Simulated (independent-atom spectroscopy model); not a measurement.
# Ca₃Mn₂O₇: photoelectron survey

Material: Ca₃Mn₂O₇, density 4.269 g/cm³ (from a cell in the Crystallography Open Database). Peak areas are calculated for a homogeneous solid (computed cross sections, dipole angular factors, TPP-2M paths, tabulated binding energies of the elements, no chemical shifts). The TPP-2M gap parameter is set to 0, which shortens the paths if the solid is an insulator. At this photon energy non-dipole terms are ignored and TPP-2M is extrapolated. Listed are full shells bound by more than 14 eV, with kinetic energy above 150 eV and area above 1 % of the strongest (a doublet is listed only if both partners pass the cuts on binding and kinetic energy, and then whole if its stronger partner passes 1 %); Auger lines and the 2s levels of N, O and F are left out, and shallow levels are bands in real solids.

Conditions: photon energy 5414.7 eV, 54.7° between source and analyser.

Peaks as binding energy (eV) (assignment, relative intensity): 25.4 (Ca 3p, 1.2), 44.3 (Ca 3s, 2.6), 47.2 (Mn 3p, 3.1), 82.3 (Mn 3s, 3.9), 346.2 (Ca 2p3/2, 6.9), 349.7 (Ca 2p1/2, 3.6), 438.4 (Ca 2s, 18.7), 532.0 (O 1s, 20.6), 638.7 (Mn 2p3/2, 14.7), 649.9 (Mn 2p1/2, 7.8), 769.1 (Mn 2s, 24.2), 4038.5 (Ca 1s, 100.0).
